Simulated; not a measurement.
An input:

Input:
```yaml
crystal:
  lattice:
    - [1.8578863128, 1.0726511628, 7.82279802]
    - [-1.8578863128, 1.0726511628, 7.82279802]
    - [0.0, -2.1453023256, 7.82279802]
  atoms:
    - { symbol: Ga, position: [0.9485906008, 0.9485906008, 0.9485906008] }
    - { symbol: Ga, position: [0.0510428757, 0.0510428757, 0.0510428757] }
    - { symbol: Se, position: [0.2325352715, 0.2325352715, 0.2325352715] }
    - { symbol: Se, position: [0.433844252, 0.433844252, 0.433844252] }
kpoints:
  mp_grid: { grid: [9, 9, 9] }
basis: { xc_grid: 2 }
hamiltonian:
  xc: lda
  pseudopotentials: { kind: paw }
scf:
  occupations: { method: gaussian, width: 0.01 }
relax:
  f_tol: 0.002
  max_steps: 60
  cell: { stress_tol: 0.008 }
output: { eigenvalues: true }
```

Problem. How many symmetry operations and irreducible k-points will the run report?

Solution. 6 operations, 85 of 729 k-points.

Problem. With a cutoff of 420 eV, how many plane waves at Γ?

Solution. 1827.

It took around 100 core-seconds (rough) on shared server cores.

Space group R3m. The first step of the workflow began from a Materials Project structure, measured or hypothetical; the Crystallography Open Database copy checked does not list it. This is the γ stacking of GaSe, one of several polytypes built from the same layers. The cell was relaxed with LDA under the symmetry of its start; whether a distortion lowers the energy is not shown. A crystal of weakly bound layers computed without a dispersion correction: the cell and the soft elastic constants depend strongly on that.

Potentials: the later of the program's two PAW sets.

The program is a plane-wave DFT code.
